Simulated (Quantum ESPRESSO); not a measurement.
Field gradients of AlGaN₂ from the PAW reconstruction of the field gradient on a scalar-relativistic PBE ground state (a modified build of Quantum ESPRESSO, JTH datasets). The input of pw.x:

```
&CONTROL
  calculation = 'scf'
  prefix = 'x'
  pseudo_dir = './pseudo'
  outdir = './out'
  tprnfor = .true.
/
&SYSTEM
  ibrav = 0
  nat = 4
  ntyp = 3
  ecutwfc = 50
  ecutrho = 200
  occupations = 'fixed'
  nbnd = 17
/
&ELECTRONS
  conv_thr = 1e-11
/
ATOMIC_SPECIES
Al 26.982 Al.GGA_PBE-JTH.UPF
Ga 69.723 Ga.GGA_PBE-JTH.UPF
N 14.007 N.GGA_PBE-JTH.UPF
CELL_PARAMETERS angstrom
    3.109471200000     0.000000000000     0.000000000000
    0.000000000000     3.109471200000     0.000000000000
    0.000000000000     0.000000000000     4.512316800000
ATOMIC_POSITIONS crystal
Al     0.500000000000     0.500000000000     0.500000000000
Ga     0.000000000000     0.000000000000     0.000000000000
N      0.500000000000     0.000000000000     0.739001336500
N      0.000000000000     0.500000000000     0.260998663500
K_POINTS automatic
7 7 5 0 0 0
```
The cell was made here from a computed Materials Project entry: strained by +2 % along the unique axis and by -1 % across it, atoms relaxed (PBE without dispersion, pw.x of Quantum ESPRESSO, symmetry kept). The parent is AlGaN2 in P-4m2; whether this form has been observed was not checked. Stability against distortions was not tested.

Vzz is the sum of three terms, each taken along its main axis: the smooth valence density, the ions (nucleus and frozen core) with the augmentation charges of all other spheres, and the all-electron minus smooth density in the atom's own sphere. The split hangs on the datasets.  Cores are frozen. Against all-electron runs on small test molecules, this scheme's |Vzz| missed by −8 % on Ga, under 1 % on N.

```tsv
site	smooth valence density	ions and other spheres	own sphere	Vzz (a.u.)
Ga (atom 2)	-0.014	0.010	[?]	[?]
N (atoms 3, 4)	-0.050	-0.042	[?]	[?]
```

**Question.** What belongs in the gaps?

**Answer.** 
- Ga (atom 2), own sphere: -0.166
- Ga (atom 2), Vzz (a.u.): -0.169
- N (atoms 3, 4), own sphere: -0.116
- N (atoms 3, 4), Vzz (a.u.): -0.209
